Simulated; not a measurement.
Values for one crystal, relaxed and computed with r²SCAN (plane waves, PAW); other levels are named.

* **Volume per atom**: 15.85 Å³
* **Electronic character**: metallic (no gap)
* **Pressure derivative B′**: 4.0
* **Bulk modulus (Birch–Murnaghan fit)**: 160 GPa
* **Density of states at the Fermi level**: 0.38 states/eV per atom (mean over ±0.08 eV)
* **Formation energy from the elements (no fitted shifts)**: -1.80 eV/atom

Problem. Pick the material that matches.
A) LaScO2F, P4/mmm (La on 1d, Sc on 1a, O on 2f, F on 1b)
B) Zr2O, R-3m (Zr on 6c, O on 3a)
C) Te3Pt2, R-3m (Pearson symbol hR10)
D) CoPdN2, R-3m (Co on 3b, Pd on 3a, N on 6c)

Solution. B, Zr2O, R-3m (Zr on 6c, O on 3a)

The start of the workflow was typed in or built on a structure type; neither database checked (COD, Materials Project) lists it. Whether it is the stable phase at ambient conditions was not checked. The r²SCAN relaxation kept the symmetry of its start; its stability against distortions is not shown here. No spin polarisation was allowed. The volume moved by -19 % from the start of the relaxation. The references are the lowest solids computed at this level, not always the standard phases (solids in place of the gases). Scalar-relativistic: spin–orbit coupling is off unless named, which matters more the heavier the elements.

Potentials: the earlier of the program's two PAW sets. The files were generated under PBE; for other functionals the program regenerates the frozen cores, and for LDA and PBEsol the local potential too.
